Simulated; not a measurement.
MgSiN₂:
```yaml
crystal:
  lattice:
    - [5.27155, 0.00000, 0.00000]
    - [0.00000, 6.45402, 0.00000]
    - [0.00000, 0.00000, 4.98446]
  atoms:
    - { symbol: Mg, position: [0.58466, 0.87724, 0.98774] }
    - { symbol: Mg, position: [0.41534, 0.12276, 0.48774] }
    - { symbol: Mg, position: [0.91534, 0.37724, 0.48774] }
    - { symbol: Mg, position: [0.08466, 0.62276, 0.98774] }
    - { symbol: Si, position: [0.07012, 0.12545, 0.00022] }
    - { symbol: Si, position: [0.92988, 0.87455, 0.50022] }
    - { symbol: Si, position: [0.42988, 0.62545, 0.50022] }
    - { symbol: Si, position: [0.57012, 0.37455, 0.00022] }
    - { symbol: N, position: [0.60937, 0.84431, 0.41076] }
    - { symbol: N, position: [0.39063, 0.15569, 0.91076] }
    - { symbol: N, position: [0.89063, 0.34431, 0.91076] }
    - { symbol: N, position: [0.10937, 0.65569, 0.41076] }
    - { symbol: N, position: [0.54831, 0.40470, 0.34730] }
    - { symbol: N, position: [0.45169, 0.59530, 0.84730] }
    - { symbol: N, position: [0.95169, 0.90470, 0.84730] }
    - { symbol: N, position: [0.04831, 0.09530, 0.34730] }
```

Relaxed with r²SCAN. Special points in fractions of this cell's reciprocal vectors: Γ (0.000, 0.000, 0.000); X (0.500, 0.000, 0.000); S (0.500, 0.500, 0.000); Y (0.000, 0.500, 0.000); Z (0.000, 0.000, 0.500); U (0.500, 0.000, 0.500); R (0.500, 0.500, 0.500); T (0.000, 0.500, 0.500).

### Question
List the band energies nearest the valence-band maximum at these points for plane-wave PAW r²SCAN.

### Answer
In eV from the valence-band maximum; about four levels below and three above (degenerate sets whole), none deeper than 8.9 eV; points with the same levels are listed once.

```tsv
k	below	above
Γ	-0.69 -0.57 -0.51 -0.42	4.76 6.03 6.21
X	-0.46 -0.46 -0.43 -0.43	5.83 5.83 6.70 6.70
S	-0.67 -0.67 -0.39 -0.39	6.81 6.81 7.09 7.09
Y	-0.81 -0.81 -0.78 -0.78	5.76 5.76 6.47 6.47
Z	-0.71 -0.71 -0.44 -0.44	5.97 5.97 6.62 6.62
U	-0.49 -0.49 -0.49 -0.49	6.03 6.03 6.03 6.03
R	-0.43 -0.43 -0.38 -0.38	6.07 6.07 6.90 6.90
T	-0.79 -0.79 0.00 0.00	6.61 6.61 7.21 7.21
```

Space group Pna2_1. Symmetry was held in the r²SCAN relaxation.

Potentials: the later of the program's two PAW sets.
